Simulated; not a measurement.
A starting guess for Cs:

```yaml
crystal:
  lattice:
    - [-3.02500, 3.02500, 3.02500]
    - [3.02500, -3.02500, 3.02500]
    - [3.02500, 3.02500, -3.02500]
  atoms:
    - { symbol: Cs, position: [0.00000, 0.00000, 0.00000] }
```

**Question.** What pressure does DFT-r²SCAN with PAW potentials find here?

**Answer.** 0.2 GPa.

**Question.** Cell and atoms are relaxed under the start's symmetry. What changes?

**Answer.** The volume grows by 11.6 % and the energy changes by -9 meV/atom; space group Im-3m. Structure at the end of this first relaxation, on a coarse k-mesh:
```yaml
crystal:
  lattice:
    - [-3.13806, 3.13806, 3.13806]
    - [3.13806, -3.13806, 3.13806]
    - [3.13806, 3.13806, -3.13806]
  atoms:
    - { symbol: Cs, position: [0.00000, 0.00000, 0.00000] }
```

The r²SCAN relaxation kept the symmetry of its start. Scalar-relativistic: spin–orbit coupling is off unless named, which matters more the heavier the elements.

Potentials: the earlier of the program's two PAW sets. The files were generated under PBE; for other functionals the program regenerates the frozen cores, and for LDA and PBEsol the local potential too.
